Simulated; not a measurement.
# Computed properties of EuSbAu

```
CELL_PARAMETERS angstrom
4.66900 0.00000 0.00000
-2.33450 4.04347 0.00000
0.00000 0.00000 8.48600
ATOMIC_POSITIONS crystal
Eu 0.00000 0.00000 0.00000
Eu 0.00000 0.00000 0.50000
Sb 0.33333 0.66667 0.25000
Sb 0.66667 0.33333 0.75000
Au 0.33333 0.66667 0.75000
Au 0.66667 0.33333 0.25000
```

Atom numbers follow the list: Eu1, Eu2, Sb3, Sb4, Au5, Au6.

The cell is COD entry 7209387, as deposited and not checked against the literature; nothing was relaxed.

Where the f shell is localised, expect the real compound to differ from this run without U.

The magnetic state is the one reached from the start moments; no search over orders was made, so it needn't be the ground state.

Spin–orbit coupling is left out, though it moves levels of the heavy atoms by tenths of an eV or more.

Levels of theory: DFT, PBE, all-electron LAPW, scalar-relativistic; DFT, PBE, PAW with the program's default frozen-core files, scalar-relativistic.

For LAPW: a Γ-centred 8×8×4 k mesh, Fermi–Dirac smearing of 0.03 eV, basis error target 1 meV/atom, spin-polarised from start moments Eu1 7, Eu2 7 μB. PAW takes a cutoff of 420 eV at this cell. The runs share mesh, smearing and spin set-up. Values come from LAPW unless marked.

```
Moment of the cell                                                                                                     : 13.99 μB
Moments in the spheres                                                                                                 : Eu1 6.83, Sb3 -0.04, Au5 0.00 μB
Stress xx, yy, zz (compression positive)                                                                               : 2.49, 2.49, 0.19 GPa
Band gap                                                                                                               : none at this level of theory (metallic, semimetallic, or a small gap that the functional closes)
Löwdin charges (with 0.35 e of the cell spilling out of the atomic basis, so their sizes and signs hang on that basis) : Eu1 -0.01, Sb3 -0.32, Au5 0.51 e
Volume per atom                                                                                                        : 26.70 Å³
```

Question: Predict this quantity. Bader charges (from the PAW run).

Answer: Eu1 +1.35, Sb3 -0.44, Au5 -0.91 e.

Question: Give the computed value. Density of states at the Fermi level (0.2 eV bin).

Answer: 1.33 states/eV per cell.

Question: Give the computed value. Pressure at this cell.

Answer: 1.72 GPa.

Cost: of two timed runs behind this (inputs of 6 atoms), the shorter took 47 s of wall time and the longer 3.2 min, on 2 threads (processor not recorded). The program was a development build.
